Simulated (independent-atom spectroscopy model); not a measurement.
## X-ray reflectivity of Co / SiO₂

Model calculation of the specular X-ray reflectivity by Parratt recursion with Névot-Croce roughness and Henke factors; no beam divergence or background; θ is the grazing angle of incidence, not 2θ. Photon energy 10000 eV; layers from the top.

```
layer  density (g/cm³)  thickness (nm)  roughness of its top (nm)
   Co             8.75            5.72                       0.84
 SiO₂              2.2       substrate                       0.47
```

```csv
θ (°),log₁₀ R
0.1,-0.03
0.15,-0.05
0.2,-0.16
0.25,-0.28
0.3,-0.43
0.35,-0.62
0.4,-0.84
0.45,-1.11
0.5,-1.43
0.55,-1.82
0.6,-2.32
0.65,-3.04
0.7,-5.12
0.75,-3.62
0.8,-3.17
0.85,-3.03
0.9,-3.02
0.95,-3.09
1,-3.22
1.05,-3.41
1.1,-3.65
1.15,-3.96
1.2,-4.33
1.25,-4.68
1.3,-4.81
1.35,-4.72
1.4,-4.64
1.45,-4.61
1.5,-4.63
1.55,-4.70
1.6,-4.82
1.65,-4.96
1.7,-5.12
1.75,-5.29
1.8,-5.45
1.85,-5.58
1.9,-5.68
1.95,-5.76
2,-5.83
2.05,-5.91
2.1,-5.99
2.15,-6.08
2.2,-6.19
2.25,-6.30
2.3,-6.42
2.35,-6.54
2.4,-6.66
2.45,-6.77
2.5,-6.88
2.55,-6.99
```

The reflectivity stays below one half from 0.3° on. Away from its ends the grid shows 2 minima deeper than 0.02 in log₁₀ R, and log₁₀ R is -7.0 at 2.55°.
